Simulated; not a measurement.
ScSiCN:
```
CELL_PARAMETERS angstrom
      3.29423     0.00000     0.00000
     -1.64711     2.85288     0.00000
      0.00000     0.00000     5.16346
ATOMIC_POSITIONS crystal
  Sc 0.33333 0.66667 0.52473
  Si 0.66667 0.33333 0.99492
  C  0.33333 0.66667 0.08175
  N  0.66667 0.33333 0.64859
```

Relaxed with PBEsol. Special points in fractions of this cell's reciprocal vectors: Γ (0.000, 0.000, 0.000); M (0.500, 0.000, 0.000); K (0.333, 0.333, 0.000); A (0.000, 0.000, 0.500); L (0.500, 0.000, 0.500); H (0.333, 0.333, 0.500).

Question: List the band energies nearest the valence-band maximum at these points for the unnamed program at the PBEsol level (PAW).

Answer: In eV from the valence-band maximum; about four levels below and three above (degenerate sets whole), none deeper than 8.9 eV; points with the same levels are listed once.

```
k                          below           above
-  -----------------------------  --------------
Γ  -3.04 -3.04 -0.67 -0.67 -0.54  3.36 3.80 3.80
M        -3.27 -2.89 -1.44 -0.30  2.43 2.99 4.38
K         -3.95 -2.59 -2.43 0.00  1.91 3.95 4.08
A  -3.05 -3.05 -2.09 -0.75 -0.75  4.29 4.29 4.64
L        -3.25 -3.13 -1.14 -0.76  2.10 2.98 4.03
H        -3.09 -2.59 -2.39 -0.51  1.87 2.67 4.51
```

Space group P3m1. The start of the workflow was typed in or built on a structure type; neither database checked (COD, Materials Project) lists it. Its standing as an ambient phase is unchecked. Symmetry was held in the PBEsol relaxation; its stability against distortions is not shown here. No spin polarisation was allowed. The volume moved by -18 % from the start of the relaxation.

Potentials: the earlier of the program's two PAW sets. The files were generated under PBE; for other functionals the program regenerates the frozen cores, and for LDA and PBEsol the local potential too.
